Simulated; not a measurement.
BP:
```cif
data_B4P4
_chemical_formula_sum 'B4 P4'
_space_group_name_H-M_alt 'P 1'
_space_group_IT_number 1
_cell_length_a 5.53237
_cell_length_b 5.53237
_cell_length_c 3.18736
_cell_angle_alpha 90.000
_cell_angle_beta 90.000
_cell_angle_gamma 90.000
loop_
_space_group_symop_operation_xyz
  'x, y, z'
loop_
_atom_site_label
_atom_site_type_symbol
_atom_site_fract_x
_atom_site_fract_y
_atom_site_fract_z
_atom_site_occupancy
B1 B 0.17841 0.17841 0.00000 1
B2 B 0.82159 0.82159 0.00000 1
P1 P 0.81929 0.18071 0.00000 1
P2 P 0.18071 0.81929 0.00000 1
P3 P 0.68071 0.68071 0.50000 1
P4 P 0.31929 0.31929 0.50000 1
B3 B 0.32159 0.67841 0.50000 1
B4 B 0.67841 0.32159 0.50000 1
```

Relaxed with PBEsol. PBEsol (plane waves, PAW) gives a gap of 0.26 eV.

Problem. What gap does HSE06 give on the same cell (PAW)?

Solution. 1.05 eV, 0.79 eV more. The hybrid was solved on a coarser mesh and at special points; its gap is the smallest among all of these.

| k | v1 PBEsol | c1 PBEsol | v1 HSE06 | c1 HSE06 |
|---|---|---|---|---|
| Γ | 0.00 | 1.21 | 0.00 | 2.06 |
| Z | -3.72 | 1.40 | ___ | ___ |
| M | -2.36 | 2.58 | ___ | ___ |
| A | -2.91 | 1.46 | ___ | ___ |
| R | -2.11 | 1.45 | -2.33 | 2.30 |
| X | -1.43 | 2.08 | ___ | ___ |

Problem. Top valence (v1) and lowest conduction level (c1) in eV from each method's valence maximum (which need not be a listed point): supply the withheld HSE06 values.

Solution. 
- Z, v1 HSE06: -4.06
- Z, c1 HSE06: 2.27
- A, v1 HSE06: -3.18
- A, c1 HSE06: 2.31
- M, v1 HSE06: -2.62
- M, c1 HSE06: 3.46
- X, v1 HSE06: -1.60
- X, c1 HSE06: 2.98

Cost on shared cores: the PBEsol run (SCF on a 5×5×9 mesh, then bands and DOS) very roughly 40 core-seconds, the HSE06 run (SCF on 3×3×5, then a few points) roughly 90 core-seconds; the tasks are unlike.

Space group P4_2/mnm. The start of the workflow was typed in or built on a structure type; neither database checked (COD, Materials Project) lists it. It is not the phase usual at ambient conditions (space group No. 216). The cell was relaxed with PBEsol under the symmetry of its start; phonons on a q-mesh show no instability.

Potentials: the earlier of the program's two PAW sets. The files were generated under PBE; for other functionals the program regenerates the frozen cores, and for LDA and PBEsol the local potential too.
